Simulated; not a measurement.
GaN (rock salt)

```
CELL_PARAMETERS angstrom
      0.00000     2.10974     2.10974
      2.10974     0.00000     2.10974
      2.10974     2.10974     0.00000
ATOMIC_POSITIONS crystal
  Ga 0.50000 0.50000 0.50000
  N  0.00000 0.00000 0.00000
```

The volume is varied about the relaxed value V₀ at fixed cell shape. Symmetry pins the atoms to their sites.

All values below come from PBEsol (plane waves to 420 eV, PAW, scalar-relativistic). k mesh 13×13×13 (Γ-centred), Fermi-Dirac smearing 0.05 eV. Compression counts positive. GaN was relaxed with its symmetry unable to fall. The relaxation of GaN began in Pnma and ended in this group. This is one of several known forms of GaN; the measured ambient cells at hand have space group No. 186 or 216.

At one point of the scan the stress tensor (GPa) is:

```
  -21.5      0.0      0.0
    0.0    -21.5      0.0
    0.0      0.0    -21.5
```

Which point is it?
A. V/V₀ = 1.160
B. V/V₀ = 1.080
C. V/V₀ = 1.107
D. V/V₀ = 1.133

D, V/V₀ = 1.133

(Under strain, the slope of the energy per volume gives the stress and its curvature an elastic modulus.)
